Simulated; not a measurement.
NbRu (L1₀ or tetragonal B2, P4/mmm) under volume change, PBE in a plane-wave PAW code, shape and atoms relaxed at each volume.

```tsv
V (Å³/atom)	E − E(relaxed) (meV/atom)	P (GPa)
14.542	111.9	27.07
15.022	47.0	16.58
15.501	[?]	[?]
15.980	0.0	0.00
16.460	[?]	[?]
16.939	38.0	-12.04
17.419	81.2	-16.74
```

Question: Fill in the missing entries.

Answer: 
- 15.501, E − E(relaxed) (meV/atom): 11.1
- 15.501, P (GPa): 7.63
- 16.460, E − E(relaxed) (meV/atom): 10.0
- 16.460, P (GPa): -6.50

Question: What does a third-order Birch–Murnaghan fit give for V₀, B₀ and B′?

Answer: V₀ = 15.98 Å³/atom, B₀ = 234 GPa, B′ = 4.3.

The workflow started from a Materials Project entry (that database holds measured and hypothetical structures alike); the Crystallography Open Database files this formula in space group No. 123, but the cells were not matched. Whether it is the stable phase at ambient conditions was not checked. The PBE relaxation kept the symmetry of its start; of distortions, only those at the zone centre were tested. No spin polarisation was allowed.

Potentials: the later of the program's two PAW sets.
